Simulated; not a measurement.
Phonons of a relaxed structure of Cu by density-functional perturbation theory (low response-accuracy setting, no LO–TO term) at Γ and zone-boundary points with q components 0 or ½ of the primitive reciprocal vectors. The numbers are results of r2SCAN (plane waves to 500 eV, PAW, scalar-relativistic), not measurements. Γ-centred k-mesh 22×22×22, Fermi–Dirac smearing 0.05 eV. The values are rounded to 5 cm⁻¹; in metals they can depend on mesh and smearing, which were not varied here.

```
Cu
1.0
    0.00000     1.78832     1.78832
    1.78832     0.00000     1.78832
    1.78832     1.78832     0.00000
Cu
1
Direct
  0.00000   0.00000   0.00000
```

Space group Fm-3m (No. 225), fcc (Cu type).

| q | wavenumbers (cm⁻¹; i marks imaginary) |
|---|---|
| Γ | 0 (×3) |
| L (½, 0, 0) | 120 (×2), 260 |
| X (½, ½, 0) | 180 (×2), 255 |

No instability shows at these points (nothing beyond 15i cm⁻¹, the threshold used here). Other wavevectors were not sampled, so this does not prove stability.

No spin polarisation in the result.
